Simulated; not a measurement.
Screening candidate structures of Sn₃O₂

All numbers below come from DFT PBE, scalar-relativistic, plane waves, PAW. The screen uses 420 eV, coarse Γ-centred meshes (up to 0.6 Å⁻¹ on the start cell), Gaussian smearing of 0.2 eV, tolerances of 0.08 eV/Å and 0.8 GPa and 16 steps at most, with the symmetry of each start kept. No spin polarisation. Energies are free energies per atom, good to about 0.1 eV/atom between metallic cells, end volumes are rough, and groups of ends are read at 0.1 Å.

The candidates are structure types from databases with the species swapped, cells proposed by chemical analogy and random cells on Wyckoff sites, with guessed sizes.

```csv
#,made from,sites,V start (Å³/atom)
1,Zr3Cd2 cell (Pmmm),"Sn 1c, 1b, 1a; O 1h, 1d",27.3
2,proposed by analogy (I4/mmm),"Sn 4e, 2a; O 4d",19.5
3,random sites (F-43m),"Sn 16e, 4d, 4a; O 16e",22.6
4,random sites (P4mm),"Sn 2c, 1b; O 1a, 1a",22.6
5,random sites (P6/mmm),Sn 3f; O 2e,23.0
6,random sites (P4mm),"Sn 1b, 2c; O 1b, 1a",20.8
7,random sites (P-6m2),Sn 3j; O 2g,24.1
8,La2O3 cell (P321),Sn 3e; O 2d,18.8
9,random sites (P6_3/mmc),Sn 6g; O 4f,21.7
10,random sites (R-3m),"Sn 9d; O 3b, 3a",23.5
11,K2Au3 cell (Immm),"Sn 2a, 4h; O 4j",20.8
12,random sites (P6/mmm),Sn 3f; O 2c,23.4
13,Er2Se3 cell (P-4m2),"Sn 2g, 1b; O 2g",18.8
14,random sites (Pm-3m),"Sn 3d; O 1b, 1a",21.6
15,proposed by analogy (P4/nmm),"Sn 2c, 2c, 2c; O 4f",19.5
16,proposed by analogy (R-3m),"Sn 3a, 6c; O 6c",19.5
17,La2O3 cell (P-3m1),"Sn 2d, 1a; O 2d",18.8
18,random sites (I4/mmm),"Sn 4e, 2a; O 4d",19.6
19,random sites (P-1),"Sn 1e, 1h, 1a; O 1c, 1b",21.8
20,Sr2Pb3 cell (P4/mbm),"Sn 4h, 2b; O 4g",22.8
21,B3Ru2 cell (P6_3/mmc),"Sn 4f, 2d; O 4f",19.2
22,proposed by analogy (P-4m2),"Sn 2g, 1d; O 1a, 1b",19.5
23,random sites (P6/mmm),"Sn 3f; O 1a, 1b",20.9
24,Sn3Pt2 cell (P6_3/mmc),"Sn 2b, 4f; O 4f",18.5
25,proposed by analogy (P-3m1),"Sn 2d, 1a; O 2d",19.5
26,random sites (Fm-3m),"Sn 24e; O 4a, 4b, 8c",22.5
27,random sites (I4/mmm),"Sn 4e, 2b; O 4d",21.0
28,Ta3Be2 cell (P4/mbm),"Sn 2a, 4h; O 4g",22.3
29,random sites (P-43m),"Sn 4e, 1b, 1a; O 4e",22.0
30,In2S3 cell (R-3c),Sn 18e; O 12c,18.7
31,random sites (Amm2),"Sn 2a, 4d; O 4c",24.2
32,random sites (Pbam),"Sn 4g, 2b; O 4e",20.0
33,random sites (R-3m),Sn 9e; O 6c,21.9
```

Question: Which candidates end lowest after the short relaxation, and how do the others rank?

Answer: The lowest end has space group P4/nmm (No. 129) and 19.9 Å³/atom; only candidate 15 reaches it. The lowest start before relaxing, candidate 15, is that one.

| # | E start (eV/atom) | E end (eV/atom) | end group | V end (Å³/atom) | finished | same end as |
| --- | --- | --- | --- | --- | --- | --- |
| 15 | 0.02 | 0.00 | P4/nmm | 19.9 | yes | - |
| 2 | 0.12 | 0.10 | I4/mmm | 19.2 | yes | - |
| 22 | 0.22 | 0.15 | P-4m2 | 22.0 | yes | - |
| 18 | 1.60 | 0.17 | I4/mmm | 18.0 | stopped early | - |
| 27 | 1.78 | 0.26 | I4/mmm | 17.5 | stopped early | - |
| 16 | 0.40 | 0.27 | R-3m | 18.9 | yes | - |
| 25 | 0.58 | 0.27 | P-3m1 | 18.9 | stopped early | - |
| 21 | 1.77 | 0.29 | P6_3/mmc | 19.3 | yes | - |
| 24 | 0.81 | 0.30 | P6_3/mmc | 18.6 | stopped early | - |
| 30 | 0.55 | 0.33 | R-3c | 19.2 | stopped early | - |
| 17 | 0.76 | 0.33 | P-3m1 | 18.5 | stopped early | - |
| 13 | 0.62 | 0.36 | P-4m2 | 19.5 | yes | - |
| 32 | 1.92 | 0.37 | Cmmm | 29.7 | yes | - |
| 28 | 0.92 | 0.38 | P4/mbm | 21.0 | yes | - |
| 33 | 1.39 | 0.40 | R-3m | 21.0 | stopped early | - |
| 20 | 1.20 | 0.47 | P4/mbm | 22.5 | yes | - |
| 6 | 1.50 | 0.49 | P4mm | 22.6 | stopped early | - |
| 11 | 2.00 | 0.50 | Immm | 22.3 | stopped early | - |
| 31 | 4.72 | 0.53 | Amm2 | 31.2 | yes | - |
| 9 | 3.02 | 0.59 | P6/mmm | 29.3 | yes | - |
| 12 | 6.28 | 0.59 | P6/mmm | 29.9 | yes | 9 |
| 7 | 3.66 | 0.64 | P-6m2 | 41.6 | stopped early | - |
| 4 | 1.43 | 0.76 | P4/mmm | 18.7 | yes | - |
| 3 | 4.20 | 0.76 | F-43m | 28.8 | yes | - |
| 19 | 0.87 | 0.79 | P-1 | 22.5 | yes | - |
| 29 | 5.40 | 0.81 | P-43m | 50.7 | yes | - |
| 10 | 2.42 | 0.85 | R-3m | 22.0 | yes | - |
| 8 | 9.95 | 0.87 | P321 | 16.9 | stopped early | - |
| 14 | 0.98 | 0.98 | Pm-3m | 22.1 | yes | - |
| 26 | 6.56 | 0.99 | Pm-3m | 22.2 | yes | 14 |
| 5 | 2.16 | 1.12 | P6/mmm | 22.2 | yes | - |
| 1 | 2.86 | 1.36 | Pmmm | 21.9 | stopped early | - |
| 23 | 7.67 | 1.62 | P6/mmm | 18.1 | stopped early | - |

Energies count from the lowest end; groups are read at 0.1 Å. Cells stopped early, at the step cap or the time limit, are upper bounds. Ends are matched loosely, so a merged end can be a slightly distorted copy, and ends listed apart can be strained forms of one structure.

Weakly bound directions are ill-defined at this level, which has no dispersion term (P4/nmm, R-3m), and this can change margins and order among such cells. The runs shown took about 40 CPU minutes on Arm Neoverse V2, a shared host. Some types were kept out of the candidates beforehand, so the set may lack a known form.
